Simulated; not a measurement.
BW$_{2}$ in space group P4/nmm (No. 129; W on 2a, W on 2c, B on 2c) at seven volumes, the unnamed program at the PBEsol level (PAW), shape and atoms relaxed at each. One row is withheld.

| V (Å³/atom) | P (GPa) |
|---|---|
| 11.542 | 35.55 |
| 11.923 | 21.77 |
| 12.303 | 10.04 |
| 12.684 | 0.01 |
| 13.064 | -8.61 |
| 13.445 | -15.99 |
| 13.825 | ? |

Q: Fit the shown pressures and predict the withheld one.

A: Third-order Birch–Murnaghan: P = (3/2)B₀(x^(7/2) − x^(5/2))[1 + (3/4)(B′ − 4)(x − 1)] with x = (V₀/V)^(2/3). Least squares on the six rows gives V₀ = 12.684 Å³/atom, B₀ = 309.6 GPa, B′ = 4.16. At V = 13.825, x = 0.9442 and P = -22.30 GPa. The run itself gave -22.30 GPa.

The cell is a constructed one: a structure type filled with these elements; neither database checked (COD, Materials Project) lists it. COD files the formula under space group No. 140. Its standing as an ambient phase is unchecked. Symmetry was held in the PBEsol relaxation; its stability against distortions is not shown here. The run is not spin-polarised. Spin–orbit coupling is left out wherever it is not named.

Potentials: the earlier of the program's two PAW sets. The files were generated under PBE; for other functionals the program regenerates the frozen cores, and for LDA and PBEsol the local potential too.
